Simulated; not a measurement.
Harmonic vibrational thermodynamics of Si in space group Ia-3 (No. 206; Si on 16c) at fixed volume, DFT-PBEsol with PAW potentials. The rows extrapolate the 0 K crystal and know nothing of melting or changes of phase.

| T (K) | F_vib (meV/atom) | S (J/K per mol of atoms) | C_V (J/K per mol of atoms) |
|---|---|---|---|
| 50 | 55.3 | 1.5 | 3.7 |
| 100 | 53.5 | 5.7 | 9.0 |
| 200 | 42.8 | 14.7 | 16.9 |
| 300 | 23.6 | 22.3 | 20.6 |
| 400 | -2.9 | 28.5 | 22.3 |
| 600 | ___ | ___ | 23.7 |
| 800 | ___ | 44.7 | ___ |
| 1000 | ___ | ___ | 24.5 |

Question: Complete the blanks.

Answer: 
- 800, C_V (J/K per mol of atoms): 24.2
- 800, F_vib (meV/atom): -158.0
- 600, F_vib (meV/atom): -72.1
- 600, S (J/K per mol of atoms): 37.8
- 1000, S (J/K per mol of atoms): 50.2
- 1000, F_vib (meV/atom): -256.6

The workflow started from an entry of the Crystallography Open Database (COD), which files this formula under 3 space groups. It is not the phase usual at ambient conditions (space group No. 227). The PBEsol relaxation kept the symmetry of its start; whether a distortion lowers the energy is not shown.

Potentials: the earlier of the program's two PAW sets. The files were generated under PBE; for other functionals the program regenerates the frozen cores, and for LDA and PBEsol the local potential too.
